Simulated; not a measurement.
Energy ranking of Ti2BN structures

Method: DFT PBE, scalar-relativistic, plane waves, PAW. Settings: cutoff 420 eV, Γ-centred meshes spaced at most about 0.3 Å⁻¹, and about 0.25 Å⁻¹ or finer for metals (2π included), Gaussian smearing. No spin polarisation.

The zero of energy is the elements' standard structures at the same level (N₂ as a molecule); no fitted shifts are applied.

All energies are static (0 K, no zero-point motion). The comparison covers the computed candidates alone.

Invented guesses were relaxed alike, and ends that match in structure were merged. ΔE counts from the first row. Coordination counts B or N atoms around Ti (for each partner element, those within 1.25 times its shortest distance or 1.15 times the sum of covalent radii, where it is the nearest in units of that sum or under 1.3; a plus sign parts groups by distance over the sum of covalent radii; a slash parts the counts of unlike sites). The ends were matched against large subsets of the Crystallography Open Database and the Materials Project, so a missing match doesn't prove that a structure is unreported.

```tsv
#	reached from	type and space group	atoms	Å³/atom	coordination	ΔE (meV/atom)	gap on mesh (eV)	in databases
1	a cell proposed by chemical analogy	Cmcm (No. 63)	8	10.2	Ti 5+1/7	0	0.00	no match
2	a cell proposed by chemical analogy	I4_1/amd (No. 141)	8	10.4	Ti 6	183	0.00	no match
3	a cell proposed by chemical analogy	P4/mmm (No. 123)	4	10.4	Ti 6	203	0.00	no match
```

The lowest: Space group Cmcm (No. 63), orthorhombic, a = 3.140 Å, b = 17.217 Å, c = 3.015 Å. Ti on its first site is surrounded by 1 N at 2.04 Å, 4 N at 2.18 Å, 1 B at 2.85 Å and 10 Ti at 2.94–3.02 Å; Ti on its second site has 1 N at 2.01 Å, 6 B at 2.31–2.32 Å and 8 Ti at 2.91–3.02 Å; around B lie 2 B at 1.77 Å and 6 Ti at 2.31–2.32 Å; N has 2 Ti at 2.01–2.04 Å and 4 Ti at 2.18 Å. Its energy over the elements is −1.32 eV/atom. A negative formation energy is needed for stability but isn't enough: competing phases decide. An observed structure of this formula, if there is one, may be missing.

```cif
data_structure
_symmetry_space_group_name_H-M 'P 1'
_symmetry_Int_Tables_number 1
_cell_length_a 8.7504
_cell_length_b 8.7504
_cell_length_c 3.0153
_cell_angle_alpha 90.000
_cell_angle_beta 90.000
_cell_angle_gamma 159.329
_cell_volume 81.50
loop_
_atom_site_label
_atom_site_type_symbol
_atom_site_fract_x
_atom_site_fract_y
_atom_site_fract_z
_atom_site_occupancy
Ti1 Ti 0.69264 0.30735 0.75000 1
Ti2 Ti 0.07214 0.92786 0.25000 1
Ti3 Ti 0.30735 0.69264 0.25000 1
Ti4 Ti 0.92786 0.07214 0.75000 1
B1 B 0.52719 0.47281 0.75000 1
B2 B 0.47281 0.52719 0.25000 1
N1 N 0.18895 0.81105 0.25000 1
N2 N 0.81105 0.18895 0.75000 1
```

The second: Space group I4_1/amd (No. 141), tetragonal, a = 4.376 Å, c = 8.705 Å. Around Ti lie 3 N at 2.11–2.19 Å and 3 B at 2.19–2.24 Å; B is surrounded by 6 Ti at 2.19–2.24 Å; N has 6 Ti at 2.11–2.19 Å. Counting B or N atoms around Ti, the first has Ti 5+1/7 and the second has Ti 6. The first holds B–B chains (shortest 1.77 Å); in the second the shortest B–B distance is 3.09 Å. Cells relaxed within their symmetry can be saddle points.

```cif
data_structure
_symmetry_space_group_name_H-M 'P 1'
_symmetry_Int_Tables_number 1
_cell_length_a 5.3403
_cell_length_b 5.3403
_cell_length_c 5.3403
_cell_angle_alpha 131.630
_cell_angle_beta 131.630
_cell_angle_gamma 70.815
_cell_volume 83.34
loop_
_atom_site_label
_atom_site_type_symbol
_atom_site_fract_x
_atom_site_fract_y
_atom_site_fract_z
_atom_site_occupancy
Ti1 Ti 0.74232 0.74232 0.00000 1
Ti2 Ti 0.00768 0.50768 0.50000 1
Ti3 Ti 0.49232 0.99232 0.50000 1
Ti4 Ti 0.25768 0.25768 0.00000 1
B1 B 0.75000 0.25000 0.50000 1
B2 B 0.00000 0.00000 0.00000 1
N1 N 0.50000 0.50000 0.00000 1
N2 N 0.25000 0.75000 0.50000 1
```

Some structure types and database cells were kept out of the candidates from the start, so a known form may be missing.
